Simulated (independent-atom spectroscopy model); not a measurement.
**Photoelectron survey of Hf₂InC**

Material: Hf₂InC, density 11.463 g/cm³ (from a DFT-relaxed cell). Simulated survey. Each area is atoms × Dirac-Hartree-Slater cross section × dipole angular factor (unpolarised light) × TPP-2M mean free path, with flat transmission and tabulated elemental binding energies, so there are no chemical shifts. The TPP-2M gap parameter is set to 0, which shortens the paths if the solid is an insulator. At this photon energy non-dipole terms are ignored and TPP-2M is extrapolated. Listed are full shells bound by more than 14 eV, with kinetic energy above 150 eV and area above 1 % of the strongest (a doublet is listed only if both partners pass the cuts on binding and kinetic energy, and then whole if its stronger partner passes 1 %); Auger lines and the 2s levels of N, O and F are left out, and shallow levels are bands in real solids.

Conditions: photon energy 2984.3 eV, 45° between source and analyser.

```
binding energy (eV)  assignment  relative intensity
               14.2    Hf 4f7/2                 5.7
               15.9    Hf 4f5/2                 4.6
               16.9    In 4d5/2                 1.4
               17.7    In 4d3/2                0.96
               29.9    Hf 5p3/2                 2.9
               38.0    Hf 5p1/2                 1.5
               64.2       Hf 5s                 1.5
               73.5       In 4p                 4.2
              122.9       In 4s                 1.4
              211.5    Hf 4d5/2                26.2
              220.0    Hf 4d3/2                18.6
              380.7    Hf 4p3/2                19.2
              438.2    Hf 4p1/2                 9.4
              443.9    In 3d5/2                10.6
              451.4    In 3d3/2                 7.4
              538.0       Hf 4s                 7.1
              665.3    In 3p3/2                13.3
              703.2    In 3p1/2                 7.0
              827.2       In 3s                 5.3
             1662.0    Hf 3d5/2               100.0
             1716.0    Hf 3d3/2                69.3
             2107.0    Hf 3p3/2                36.8
             2365.0    Hf 3p1/2                13.0
             2601.0       Hf 3s                 5.9
```

Problem. How do the shares of the listed intensity compare with the atomic fractions?

Solution. Hf: 86.2 % of the intensity, 50.0 % of the atoms; In: 13.8 % of the intensity, 25.0 % of the atoms. Subshell cross sections and mean free paths differ from peak to peak. No peak is listed for C (not excited, outside the range or under the cut).
